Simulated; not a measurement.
AgI:
```cif
data_AgI
_chemical_formula_sum 'Ag1 I1'
_space_group_name_H-M_alt 'P 1'
_space_group_IT_number 1
_cell_length_a 4.65030
_cell_length_b 4.65030
_cell_length_c 4.65030
_cell_angle_alpha 60.000
_cell_angle_beta 60.000
_cell_angle_gamma 60.000
loop_
_space_group_symop_operation_xyz
  'x, y, z'
loop_
_atom_site_label
_atom_site_type_symbol
_atom_site_fract_x
_atom_site_fract_y
_atom_site_fract_z
_atom_site_occupancy
Ag1 Ag 0.75000 0.75000 0.75000 1
I1 I 0.00000 0.00000 0.00000 1
```

Relaxed with r²SCAN.

Give the optical modes at the zone centre with their infrared and Raman activity from DFPT, r²SCAN (plane waves, PAW).

Transverse frequencies, without the LO–TO term; a row sums one degenerate level.

```
ω (cm⁻¹)  degeneracy  IR ((D/Å)²/amu)  Raman (Å⁴/amu)  activity  symmetry
--------  ----------  ---------------  --------------  --------  --------
96                 3             1.79              63  IR+Raman        T2
```

How high does the top mode go among those that the LO–TO term moves?

115 cm⁻¹ for q along x.

Space group F-43m (zinc blende). Symmetry was held in the r²SCAN relaxation; phonons on a q-mesh show no instability. No spin polarisation was allowed. Spin–orbit coupling is left out wherever it is not named.

Potentials: the later of the program's two PAW sets.
